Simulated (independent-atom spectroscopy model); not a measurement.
X-ray reflectivity of GaP / CuO / SnO₂ / GaN

Calculated: specular X-ray reflectivity by Parratt recursion with Névot-Croce roughness and Henke factors; no beam divergence or background; θ is the grazing angle of incidence, not 2θ. Photon energy 8047.8 eV; layers from the top.

```tsv
layer	density (g/cm³)	thickness (nm)	roughness of its top (nm)
GaP	3.66	24.2	0.83
CuO	6	13.8	0.2
SnO₂	6.29	3.54	0.54
GaN	6.15	substrate	0.72
```

| θ (°) | log₁₀ R |
| --- | --- |
| 0.07 | -0.01 |
| 0.09 | -0.01 |
| 0.11 | -0.01 |
| 0.13 | -0.01 |
| 0.15 | -0.02 |
| 0.17 | -0.02 |
| 0.19 | -0.03 |
| 0.21 | -0.03 |
| 0.23 | -0.04 |
| 0.25 | -0.06 |
| 0.27 | -0.13 |
| 0.29 | -0.52 |
| 0.31 | -0.23 |
| 0.33 | -0.19 |
| 0.35 | -0.81 |
| 0.37 | -2.07 |
| 0.39 | -1.99 |
| 0.41 | -1.63 |
| 0.43 | -1.57 |
| 0.45 | -1.56 |
| 0.47 | -1.64 |
| 0.49 | -1.91 |
| 0.51 | -2.61 |
| 0.53 | -3.55 |
| 0.55 | -2.43 |
| 0.57 | -2.17 |
| 0.59 | -2.19 |
| 0.61 | -2.36 |
| 0.63 | -2.58 |
| 0.65 | -2.79 |
| 0.67 | -3.11 |
| 0.69 | -4.01 |
| 0.71 | -3.84 |
| 0.73 | -3.00 |
| 0.75 | -2.71 |
| 0.77 | -2.65 |
| 0.79 | -2.78 |
| 0.81 | -3.10 |
| 0.83 | -3.73 |
| 0.85 | -5.51 |
| 0.87 | -4.23 |
| 0.89 | -3.78 |
| 0.91 | -3.56 |
| 0.93 | -3.40 |
| 0.95 | -3.31 |
| 0.97 | -3.33 |
| 0.99 | -3.51 |
| 1.01 | -3.91 |
| 1.03 | -4.64 |
| 1.05 | -4.39 |
| 1.07 | -3.90 |
| 1.09 | -3.70 |
| 1.11 | -3.67 |
| 1.13 | -3.74 |
| 1.15 | -3.90 |
| 1.17 | -4.17 |
| 1.19 | -4.61 |
| 1.21 | -5.29 |
| 1.23 | -4.91 |
| 1.25 | -4.41 |

The reflectivity stays below one half from 0.35° on. Away from its ends the grid shows 7 minima deeper than 0.02 in log₁₀ R, and log₁₀ R is -4.4 at 1.25°.
